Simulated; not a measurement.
## How far is this Al₅Ni from the hull?

All numbers below come from an electronic-structure code, DFT PBE, scalar-relativistic, plane waves, PAW. All cells share a 420 eV cutoff and Γ-centred k meshes spaced at most about 0.3 Å⁻¹ (about 0.25 or finer for metals, 2π included). No spin polarisation.

The zero of energy is the elements' standard structures at the same level; no fitted shifts are applied.

Temperature and zero-point effects are left out.

The competitors are the elements and 7 reference phases of this chemical system (from databases or known types: Al3Ni, Al3Ni2, Al3Ni5, Al4Ni3, AlNi, AlNi2, AlNi3), relaxed at the same level; other known phases may be missing.

The candidate was reached from: Al and Ni ordered on bcc sites.

```
Al Ni
1.0
     2.16398   -7.73709    0.00000
     2.16398    7.73709    0.00000
     0.00000    0.00000    2.78046
Al Ni
5 1
Direct
  0.50000 0.50000 0.50000
  0.30358 0.69642 0.00000
  0.13146 0.86854 0.50000
  0.86854 0.13146 0.50000
  0.69642 0.30358 0.00000
  0.00000 0.00000 0.00000
```

Question: Is it stable, and against what?

Answer: Not stable. Its formation energy is -0.159 eV/atom. The lowest competing mixture at this composition is this:

```json
{"phase": "Al", "space group": "-", "source": "element", "share of atoms": "0.3333", "ΔE_f (eV/atom)": "0.000"}
{"phase": "Al3Ni", "space group": "Pnma (No. 62)", "source": "Materials Project", "share of atoms": "0.6667", "ΔE_f (eV/atom)": "-0.406"}
```

The mixture lies at -0.271 eV/atom, and the candidate lies 112 meV/atom above it. The candidate matches no cell in the subsets of the Crystallography Open Database and the Materials Project at hand. It is metastable at best. Whether it is a true minimum wasn't tested by phonons.
